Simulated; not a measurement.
Ni₃Ge:
```
Ni3Ge
1.0
    3.57795     0.00000     0.00000
    0.00000     3.57795     0.00000
    0.00000     0.00000     3.57795
Ni Ge
3 1
Cartesian
  1.78897   0.00000   1.78897
  0.00000   1.78897   1.78897
  1.78897   1.78897   0.00000
  0.00000   0.00000   0.00000
```

Relaxed with PBE. Special points in fractions of this cell's reciprocal vectors: Γ (0.000, 0.000, 0.000); X (0.000, 0.500, 0.000); M (0.500, 0.500, 0.000); R (0.500, 0.500, 0.500).

List the band energies nearest the Fermi level at these points for the unnamed program at the PBE level (PAW).

In eV from the Fermi level; about four levels below and three above (degenerate sets whole), none deeper than 8.9 eV; points with the same levels are listed once.

```tsv
k	below	above
Γ	-0.93 -0.93 -0.93 -0.55 -0.55 -0.26	0.04 0.04 0.04
X	-1.21 -1.21 -1.18 -1.07 -0.51	0.05 3.48 3.48
M	-1.16 -1.03 -0.89 -0.86	0.61 0.61 5.48
R	-0.47 -0.18 -0.18 -0.18	0.58 4.02 4.02 4.02
```

Space group Pm-3m (Cu3Au type). The first step of the workflow began from a Materials Project structure, measured or hypothetical; the Crystallography Open Database copy checked does not list it. Whether it is the stable phase at ambient conditions was not checked. Symmetry was held in the PBE relaxation; whether a distortion lowers the energy is not shown. No spin polarisation was allowed. Scalar-relativistic: spin–orbit coupling is off unless named, which matters more the heavier the elements.

Potentials: the later of the program's two PAW sets.
